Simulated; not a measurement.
A starting guess for ZrRh$_{3}$:

```xyz
4
Lattice="-1.9583 1.9583 4.3621 1.9583 -1.9583 4.3621 1.9583 1.9583 -4.3621" Properties=species:S:1:pos:R:3 pbc="T T T"
Rh     0.0000     0.0000     4.3621
Rh     0.0000     1.9583     2.1810
Rh     1.9583     0.0000     2.1810
Zr     0.0000     0.0000     0.0000
```

What pressure does DFT-PBEsol with PAW potentials find here?

-18.1 GPa.

Cell and atoms are relaxed under the start's symmetry. What changes?

The volume shrinks by 10.2 % and the energy changes by -177 meV/atom; space group I4/mmm. Structure at the end of this first relaxation, on a 12×12×12 k-mesh:
```xyz
4
Lattice="-1.9670 1.9670 3.8818 1.9670 -1.9670 3.8818 1.9670 1.9670 -3.8818" Properties=species:S:1:pos:R:3 pbc="T T T"
Rh     0.0000     0.0000     3.8818
Rh     0.0000     1.9670     1.9409
Rh     1.9670     0.0000     1.9409
Zr     0.0000     0.0000     0.0000
```

A made-up cell: these elements were put on the sites of a structure type; neither database checked (COD, Materials Project) lists it. COD files the formula under space group No. 221. Whether it is the stable phase at ambient conditions was not checked. The cell was relaxed with PBEsol under the symmetry of its start; its stability against distortions is not shown here. No spin polarisation was allowed.

Potentials: the earlier of the program's two PAW sets. The files were generated under PBE; for other functionals the program regenerates the frozen cores, and for LDA and PBEsol the local potential too.
